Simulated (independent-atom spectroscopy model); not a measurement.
Calculated thin-foil intensities (RBEB ionisation, xraylib yields and rates) for an ideal detector. Only a fixed set of main lines is modelled (Kα, Kβ; from Sc Lℓ, Lη, Lα, Lβ1-4,6,15, Lγ1-3; from Gd Mα and Mβ, which are rough), and Siegbahn partners within 80 eV are merged at their weighted mean. Lines under 0.5 % are left out. Conditions: 120 keV beam, spectrum up to 10 keV.

Question: Every element of the compound shows at least one peak. Which elements are present, and in what ratio?

| energy (keV) | relative intensity |
| --- | --- |
| 0.525 | 70.9 |
| 1.522 | 100.0 |
| 1.570 | 25.8 |
| 3.954 | 1.5 |
| 4.465 | 39.6 |
| 4.827 | 17.6 |
| 4.897 | 6.9 |
| 5.157 | 6.3 |
| 5.531 | 2.8 |
| 5.804 | 1.6 |
| 6.545 | 2.4 |
| 7.411 | 54.9 |
| 7.580 | 0.61 |
| 8.313 | 4.4 |
| 8.402 | 22.8 |
| 8.456 | 0.57 |
| 8.537 | 5.9 |
| 8.757 | 9.4 |
| 9.780 | 4.1 |

In this model the signal per atom, relative to the largest, is 0.315 for the peak at 0.525, 1.00 for the peak at 1.522, 0.528 for the peak at 4.465.

Answer: Ba₃Yb₄O₉. Assignments: 0.525 O Kα1,2, 1.522 Yb Mα1,2, 1.570 Yb Mβ, 3.954 Ba Lℓ, 4.465 Ba Lα1,2, 4.827 Ba Lβ1, 4.897 Ba Lβ3,4, 5.157 Ba Lβ2,15, 5.531 Ba Lγ1, 5.804 Ba Lγ2,3, 6.545 Yb Lℓ, 7.411 Yb Lα1,2, 7.580 Yb Lη, 8.313 Yb Lβ4, 8.402 Yb Lβ1, 8.456 Yb Lβ6, 8.537 Yb Lβ3, 8.757 Yb Lβ2,15, 9.780 Yb Lγ1. Intensity over signal per atom gives O 70.9/0.315 ≈ 220, Yb 100.0/1.00 ≈ 100, Ba 39.6/0.528 ≈ 75, in the ratio 9 : 4 : 3.
